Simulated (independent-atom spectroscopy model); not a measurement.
## Data sheet for Nb₃Ir from an independent-atom model

Density 11.558 g/cm³ (from a cell in the Crystallography Open Database); formula mass 471 g/mol; mass fractions Nb 59.2 %, Ir 40.8 %.

**X-ray optical constants.** Calculated from Henke scattering factors for independent atoms, n = 1 − δ + iβ; rough below about 100 eV and near edges. The attenuation length counts photoabsorption alone, and no critical angle is given where β exceeds 0.3 δ.

| hν (eV) | δ | β | attenuation length (μm) | critical angle (°) |
| --- | --- | --- | --- | --- |
| 183.3 | 1.031e-02 | 5.530e-03 | 0.0973 | – |
| 199 | 7.454e-03 | 5.276e-03 | 0.0940 | – |
| 277 | 3.749e-03 | 9.378e-03 | 0.0380 | – |
| 929.7 | 1.782e-03 | 6.881e-04 | 0.154 | – |
| 1690 | 5.332e-04 | 9.651e-05 | 0.605 | 1.87 |
| 2293.2 | 2.561e-04 | 8.511e-05 | 0.505 | – |
| 4560 | 9.596e-05 | 1.768e-05 | 1.22 | 0.794 |
| 6403.8 | 4.893e-05 | 5.198e-06 | 2.96 | 0.567 |
| 6930.3 | 4.170e-05 | 3.890e-06 | 3.66 | 0.523 |
| 8930 | 2.481e-05 | 1.533e-06 | 7.21 | 0.404 |

The total electron density is 2.96 per Å³.

**Photon attenuation.** Mixture-rule values, computed from tabulated elemental coefficients (Elam et al. 2002): photoabsorption, coherent and incoherent scattering.

```tsv
hν (keV)	μ/ρ (cm²/g)	half-value layer (mm)	photo (%)	coherent (%)	incoherent (%)
7.57	190.4	0.00315	97.8	2.2	0.0
8.048	162.5	0.00369	97.6	2.4	0.0
10.7	77.04	0.00778	96.0	3.9	0.1
15	78.27	0.00766	97.2	2.7	0.1
33.8	19.04	0.0315	95.7	3.7	0.5
50	6.664	0.0900	92.5	5.8	1.7
100	2.595	0.231	90.9	4.8	4.3
140.5	1.110	0.540	84.3	6.1	9.6
200	0.4908	1.22	72.6	7.3	20.1
661.7	0.08558	7.01	19.8	4.3	75.9
```

**X-ray fluorescence.** Calculated with the Sherman equation for a thick sample under monochromatic light: primary fluorescence only, ideal detector. Only a fixed set of main lines is modelled (Kα, Kβ; from Sc Lℓ, Lη, Lα, Lβ1-4,6,15, Lγ1-3; from Gd Mα and Mβ, which are rough), and Siegbahn partners within 80 eV are merged at their weighted mean. Lines under 1 keV or 0.3 % are left out.

Conditions: 30 keV photons, incidence 30°, take-off 60° from the surface.

```csv
energy (keV),assignment,relative intensity,depth (μm)
1.979,"Ir Mα1,2",0.30,0.74
2.166,"Nb Lα1,2",0.43,0.49
8.041,Ir Lℓ,0.45,3.6
9.167,"Ir Lα1,2",12.2,4.7
10.510,Ir Lβ4,1.7,5.9
10.708,Ir Lβ1,9.4,6.1
10.868,Ir Lβ3,2.2,6.3
10.919,"Ir Lβ2,15",3.0,6.3
12.513,Ir Lγ1,1.7,5.6
12.841,Ir Lγ2,0.37,5.0
12.924,Ir Lγ3,0.48,5.1
16.521,Nb Kα2,51.9,7.1
16.615,Nb Kα1,100.0,7.1
18.617,"Nb Kβ1,3",29.6,8.3
18.952,Nb Kβ2,4.5,8.5
```

The depth is the 1/e sampling depth of each line in this geometry.

**Photoelectron survey.** Simulated survey. Each area is atoms × Dirac-Hartree-Slater cross section × dipole angular factor (unpolarised light) × TPP-2M mean free path, with flat transmission and tabulated elemental binding energies, so there are no chemical shifts. The TPP-2M gap parameter is set to 0, which shortens the paths if the solid is an insulator. At this photon energy non-dipole terms are ignored and TPP-2M is extrapolated. Listed are full shells bound by more than 14 eV, with kinetic energy above 150 eV and area above 1 % of the strongest (a doublet is listed only if both partners pass the cuts on binding and kinetic energy, and then whole if its stronger partner passes 1 %); Auger lines and the 2s levels of N, O and F are left out, and shallow levels are bands in real solids.

Conditions: photon energy 5414.7 eV, 45° between source and analyser.

| binding energy (eV) | assignment | relative intensity |
| --- | --- | --- |
| 30.8 | Nb 4p3/2 | 3.0 |
| 32.6 | Nb 4p1/2 | 1.7 |
| 48.0 | Ir 5p3/2 | 2.5 |
| 56.4 | Nb 4s | 2.6 |
| 60.8 | Ir 4f7/2 | 2.4 |
| 63.0 | Ir 5p1/2 | 1.4 |
| 63.8 | Ir 4f5/2 | 1.9 |
| 95.2 | Ir 5s | 1.3 |
| 202.3 | Nb 3d5/2 | 5.1 |
| 205.0 | Nb 3d3/2 | 3.6 |
| 296.3 | Ir 4d5/2 | 14.4 |
| 311.9 | Ir 4d3/2 | 10.5 |
| 360.6 | Nb 3p3/2 | 21.0 |
| 376.1 | Nb 3p1/2 | 11.6 |
| 466.6 | Nb 3s | 14.6 |
| 495.8 | Ir 4p3/2 | 14.2 |
| 577.8 | Ir 4p1/2 | 7.6 |
| 691.1 | Ir 4s | 5.9 |
| 2040.0 | Ir 3d5/2 | 57.7 |
| 2116.0 | Ir 3d3/2 | 41.5 |
| 2371.0 | Nb 2p3/2 | 100.0 |
| 2465.0 | Nb 2p1/2 | 54.2 |
| 2551.0 | Ir 3p3/2 | 39.9 |
| 2698.0 | Nb 2s | 48.6 |
| 2909.0 | Ir 3p1/2 | 18.3 |
| 3174.0 | Ir 3s | 11.1 |
